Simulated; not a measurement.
# CuCl: computed property card

CuCl:
```
CELL_PARAMETERS angstrom
      3.71737     0.00000     0.00000
     -1.85869     3.21934     0.00000
      0.00000     0.00000     6.18141
ATOMIC_POSITIONS crystal
  Cu 0.33333 0.66667 0.00860
  Cu 0.66667 0.33333 0.50860
  Cl 0.33333 0.66667 0.37640
  Cl 0.66667 0.33333 0.87640
```

Space group P6_3mc (No. 186), wurtzite; conventional cell a = b = 3.717 Å, c = 6.181 Å, α = β = 90.00°, γ = 120.00°.

Method: PBEsol in a plane-wave PAW code. Structure relaxed to zero pressure with the same functional. Other levels are named where they apply.

### Cell and energy

```yaml
volume_per_atom: 18.49 Å³
density: 4.44 g/cm³
Formation energy from the elements (no fitted shifts): -35 kJ/mol of atoms
```

### Electronic structure

```yaml
band_gap: 0.60 eV (direct)
valence_band_maximum: at Γ
conduction_band_minimum: at Γ
electron_effective_mass: 0.19, 0.22, 0.22 mₑ (principal values)
Hole effective mass, band 1 of 2 at the edge: 3.1 along x, 2.0 along z (mₑ)
Hole effective mass, band 2 of 2 at the edge: 0.33 along x, 2.0 along z (mₑ)
HSE06 gap on the PBEsol cell: 2.51 eV
```

### Mechanics

```yaml
Bulk modulus (Birch–Murnaghan fit): 610 kbar
Pressure derivative B′: 4.6
Elastic constants (relaxed ions, GPa): C11 = 73.9, C12 = 53.9, C13 = 52.7, C33 = 95.9, C44 = 10.4
mechanical_stability: stable (all eigenvalues of C positive)
hill_bulk_and_shear_moduli: 62.0 and 11.5 GPa
Young's modulus: 32.4 GPa
Poisson's ratio: 0.41
debye_temperature_from_the_elastic_constants: 205 K
Piezoelectric stress constants (proper, relaxed ions, C/m²): e15 = e24 = -0.20, e31 = e32 = -0.26, e33 = 0.51
```

### Phonons

```yaml
Highest zone-centre frequency (without LO–TO term): 274 cm^-1
zone_centre_stability: no imaginary mode at Γ
```

The workflow started from an entry of the Crystallography Open Database (COD), which files this formula under 2 space groups. It is not the phase usual at ambient conditions (space group No. 216). Symmetry was held in the PBEsol relaxation. No spin polarisation was allowed. Signs of piezoelectric constants follow the polarity of the cell as given. The references are the lowest solids computed at this level, not always the standard phases (solids in place of the gases).

Potentials: the later of the program's two PAW sets.
